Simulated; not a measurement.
MgAl2O4 (spinel, space group No. 227) at seven volumes, PBEsol in a plane-wave PAW code, atoms relaxed at each in a fixed cubic cell. One row is withheld.

```csv
V (Å³/atom),P (GPa),gap on the k-mesh (eV)
8.652,21.66,6.14
8.937,?,?
9.223,6.16,5.51
9.508,0.01,5.22
9.793,-5.28,4.94
10.078,-9.82,4.68
10.364,-13.72,4.43
```

Fit the shown pressures and predict the withheld one.

P = (3/2)B₀(x^(7/2) − x^(5/2))[1 + (3/4)(B′ − 4)(x − 1)] with x = (V₀/V)^(2/3). Least squares on the six rows gives V₀ = 9.508 Å³/atom, B₀ = 190 GPa, B′ = 4.04. At V = 8.937, x = 1.0422 and P = 13.34 GPa. The run itself gave 13.31 GPa.

Do the same for the gap.

A parabola in y = ln(V/V₀) gives E_g = 5.22 + (-9.4)y + (3)y² eV; at y = -0.0619 that is 5.82 eV. The run gave 5.82 eV.

Space group Fd-3m (spinel). The cell was relaxed with PBEsol under the symmetry of its start; phonons on a q-mesh show no instability.

Potentials: the earlier of the program's two PAW sets. The files were generated under PBE; for other functionals the program regenerates the frozen cores, and for LDA and PBEsol the local potential too.
